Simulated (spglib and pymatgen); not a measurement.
Space group R3m, hexagonal axes (No. 160); a = b = 3.808 Å, c = 56.031 Å, α = β = 90.00°, γ = 120.00°

```json
[
 {"atom": "Zn", "site": "3a", "symmetry": "3m", "x": "0.0000", "y": "0.0000", "z": "0.4444"},
 {"atom": "Zn", "site": "3a", "symmetry": "3m", "x": "0.0000", "y": "0.0000", "z": "0.8333"},
 {"atom": "Zn", "site": "3a", "symmetry": "3m", "x": "0.0000", "y": "0.0000", "z": "0.6110"},
 {"atom": "Zn", "site": "3a", "symmetry": "3m", "x": "0.0000", "y": "0.0000", "z": "0.7221"},
 {"atom": "Zn", "site": "3a", "symmetry": "3m", "x": "0.0000", "y": "0.0000", "z": "0.9999"},
 {"atom": "Zn", "site": "3a", "symmetry": "3m", "x": "0.0000", "y": "0.0000", "z": "0.2222"},
 {"atom": "S", "site": "3a", "symmetry": "3m", "x": "0.0000", "y": "0.0000", "z": "0.4027"},
 {"atom": "S", "site": "3a", "symmetry": "3m", "x": "0.0000", "y": "0.0000", "z": "0.9582"},
 {"atom": "S", "site": "3a", "symmetry": "3m", "x": "0.0000", "y": "0.0000", "z": "0.5694"},
 {"atom": "S", "site": "3a", "symmetry": "3m", "x": "0.0000", "y": "0.0000", "z": "0.7916"},
 {"atom": "S", "site": "3a", "symmetry": "3m", "x": "0.0000", "y": "0.0000", "z": "0.6805"},
 {"atom": "S", "site": "3a", "symmetry": "3m", "x": "0.0000", "y": "0.0000", "z": "0.1806"}
]
```

Task: Expand the sites to the full conventional cell.

Result: 36 atoms, in fractional coordinates:

```json
[
 {"atom": "Zn", "x": "0.0000", "y": "0.0000", "z": "0.4444"},
 {"atom": "Zn", "x": "0.3333", "y": "0.6667", "z": "0.1111"},
 {"atom": "Zn", "x": "0.6667", "y": "0.3333", "z": "0.7777"},
 {"atom": "Zn", "x": "0.0000", "y": "0.0000", "z": "0.8333"},
 {"atom": "Zn", "x": "0.3333", "y": "0.6667", "z": "0.5000"},
 {"atom": "Zn", "x": "0.6667", "y": "0.3333", "z": "0.1667"},
 {"atom": "Zn", "x": "0.0000", "y": "0.0000", "z": "0.6110"},
 {"atom": "Zn", "x": "0.3333", "y": "0.6667", "z": "0.2777"},
 {"atom": "Zn", "x": "0.6667", "y": "0.3333", "z": "0.9443"},
 {"atom": "Zn", "x": "0.0000", "y": "0.0000", "z": "0.7221"},
 {"atom": "Zn", "x": "0.3333", "y": "0.6667", "z": "0.3888"},
 {"atom": "Zn", "x": "0.6667", "y": "0.3333", "z": "0.0554"},
 {"atom": "Zn", "x": "0.0000", "y": "0.0000", "z": "0.0000"},
 {"atom": "Zn", "x": "0.3333", "y": "0.6667", "z": "0.6667"},
 {"atom": "Zn", "x": "0.6667", "y": "0.3333", "z": "0.3333"},
 {"atom": "Zn", "x": "0.0000", "y": "0.0000", "z": "0.2222"},
 {"atom": "Zn", "x": "0.3333", "y": "0.6667", "z": "0.8889"},
 {"atom": "Zn", "x": "0.6667", "y": "0.3333", "z": "0.5555"},
 {"atom": "S", "x": "0.0000", "y": "0.0000", "z": "0.4027"},
 {"atom": "S", "x": "0.3333", "y": "0.6667", "z": "0.0694"},
 {"atom": "S", "x": "0.6667", "y": "0.3333", "z": "0.7360"},
 {"atom": "S", "x": "0.0000", "y": "0.0000", "z": "0.9582"},
 {"atom": "S", "x": "0.3333", "y": "0.6667", "z": "0.6249"},
 {"atom": "S", "x": "0.6667", "y": "0.3333", "z": "0.2915"},
 {"atom": "S", "x": "0.0000", "y": "0.0000", "z": "0.5694"},
 {"atom": "S", "x": "0.3333", "y": "0.6667", "z": "0.2361"},
 {"atom": "S", "x": "0.6667", "y": "0.3333", "z": "0.9027"},
 {"atom": "S", "x": "0.0000", "y": "0.0000", "z": "0.7917"},
 {"atom": "S", "x": "0.3333", "y": "0.6667", "z": "0.4583"},
 {"atom": "S", "x": "0.6667", "y": "0.3333", "z": "0.1250"},
 {"atom": "S", "x": "0.0000", "y": "0.0000", "z": "0.6805"},
 {"atom": "S", "x": "0.3333", "y": "0.6667", "z": "0.3472"},
 {"atom": "S", "x": "0.6667", "y": "0.3333", "z": "0.0138"},
 {"atom": "S", "x": "0.0000", "y": "0.0000", "z": "0.1806"},
 {"atom": "S", "x": "0.3333", "y": "0.6667", "z": "0.8473"},
 {"atom": "S", "x": "0.6667", "y": "0.3333", "z": "0.5139"}
]
```

The structure is the DFT-relaxed one (GGA, GGA+U or r2SCAN) of Materials Project entry mp-555280. By spglib and pymatgen, symprec 0.01 Å.
